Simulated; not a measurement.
ZrS₂:
```cif
data_S2Zr
_chemical_formula_sum 'Zr1 S2'
_space_group_name_H-M_alt 'P-3m1'
_space_group_IT_number 164
_space_group_name_Hall '-P 3 2"'
_cell_length_a 3.59565
_cell_length_b 3.59565
_cell_length_c 5.65255
_cell_angle_alpha 90.000
_cell_angle_beta 90.000
_cell_angle_gamma 120.000
loop_
_atom_site_label
_atom_site_type_symbol
_atom_site_symmetry_multiplicity
_atom_site_Wyckoff_symbol
_atom_site_fract_x
_atom_site_fract_y
_atom_site_fract_z
_atom_site_occupancy
Zr1 Zr 1 a 0.00000 0.00000 0.00000 1
S1 S 2 d 0.33333 0.66667 0.25676 1
```

Relaxed with LDA.

### Question
Give the optical modes at the zone centre with their infrared activity from DFPT, LDA (plane waves, PAW).

### Answer
Transverse frequencies, without the LO–TO term; a row sums one degenerate level.

```csv
ω (cm⁻¹),degeneracy,IR ((D/Å)²/amu),activity,symmetry
164,2,60.69,IR,Eu
255,2,0.00,IR-inactive,Eg
321,1,0.00,IR-inactive,A1g
326,1,3.04,IR,A2u
```

### Question
How high does the top mode go among those that the LO–TO term moves?

### Answer
324 cm⁻¹ for q along x, 324 cm⁻¹ for q along y, 347 cm⁻¹ for q along z.

The cell was relaxed with LDA under the symmetry of its start; phonons on a q-mesh show no instability. The run is not spin-polarised. A crystal of weakly bound layers computed without a dispersion correction: the cell and the soft elastic constants depend strongly on that.

Potentials: the later of the program's two PAW sets.
